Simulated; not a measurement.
**Is this Zn₅O₃ stable against decomposition?**

Theory: DFT PBE, scalar-relativistic, plane waves, PAW. All cells share a 420 eV cutoff and Γ-centred k meshes spaced about 0.3 Å⁻¹ or finer (0.25 for metals, 2π included). No spin polarisation.

The zero of energy is the elements' standard structures at the same level (O₂ as a molecule); no fitted shifts are applied.

All energies are static (0 K, no zero-point motion).

The competitors are the elements and 3 reference phases of this chemical system (from databases or known types: Zn5O12, ZnO, ZnO2), relaxed at the same level; other known phases may be missing.

The candidate was reached from: a cell proposed by chemical analogy.

```
Zn O
1.0
     3.20625    0.00000    0.00000
    -1.60312    2.77669    0.00000
     0.00000    0.00000   12.18789
Zn O
5 3
Direct
  0.00000 0.00000 0.43373
  0.33333 0.66667 0.66195
  0.33333 0.66667 0.21140
  0.00000 0.00000 0.98939
  0.66667 0.33333 0.83591
  0.33333 0.66667 0.37263
  0.00000 0.00000 0.59502
  0.00000 0.00000 0.15097
```

The lowest competing mixture at this composition:

```json
{"phase": "Zn", "space group": "-", "source": "element", "share of atoms": "0.2500", "ΔE_f (eV/atom)": "-0.0039"}
{"phase": "ZnO", "space group": "P6_3mc (No. 186)", "source": "COD", "share of atoms": "0.7500", "ΔE_f (eV/atom)": "-1.424"}
```

The lowest database cell of Zn (-0.0039) lies slightly below the reference, hence the non-zero entry.

Q: What are the hull's energy here, the candidate's formation energy and its margin?

A: The hull lies at -1.069 eV/atom, the weighted sum of the last column. The candidate has -0.973 eV/atom, which is 96 meV/atom above it. The candidate matches no cell in the subsets of the Crystallography Open Database and the Materials Project at hand. It is metastable at best. Phonons aren't part of this comparison.
